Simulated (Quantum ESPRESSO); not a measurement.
```xyz
8
Lattice="0.0000 4.3110 4.1830 4.3110 0.0000 4.1830 4.3110 4.3110 0.0000" Properties=species:S:1:pos:R:3 pbc="T T T"
Ca     4.3110     4.3110     4.1830
Zr     0.0000     0.0000     0.0000
F      2.0262     4.3110     4.1830
F      6.5959     4.3110     4.1830
F      4.3110     2.0262     4.1830
F      4.3110     6.5959     4.1830
F      4.3110     4.3110     2.0004
F      4.3110     4.3110     6.3655
```
The cell was made here from a computed Materials Project entry: strained by -2 % along the cube axis and by +1 % across it, atoms relaxed (PBE without dispersion, pw.x of a modified build of Quantum ESPRESSO, symmetry kept). The parent is CaZrF6 in Fm-3m; whether this form has been observed was not checked. Stability against distortions was not tested. The run has no spin polarisation.

A lattice sum over point charges, one formal value an element (Ca +2, Zr +4, F -1), with no Sternheimer factor, costs far less than a self-consistent run. Taken along the main axis of each site's self-consistent tensor, it gives:

| site | V along that axis, point charges (a.u.) |
|---|---|
| Ca (atom 1) | -0.005 |
| Zr (atom 2) | -0.002 |
| F1 (atoms 3, 4, 5, 6) | 0.164 |
| F2 (atoms 7, 8) | 0.178 |

### Question
How do the values of a PBE PAW density (pw.x of Quantum ESPRESSO, JTH datasets) with the all-electron reconstruction of Petrilli and co-workers compare?

### Answer
```
site  Vzz, PAW (a.u.)  PAW over point charges
----  ---------------  ----------------------
Ca             -0.218                      40
Zr             -0.202                       –
F1              0.453                     2.8
F2              0.378                     2.1
```
  Cores are frozen. Against all-electron runs on small test molecules, this scheme's |Vzz| missed by −6 to +4 % (−29 % in KF) on F. Ca, Zr had no test against all-electron runs.
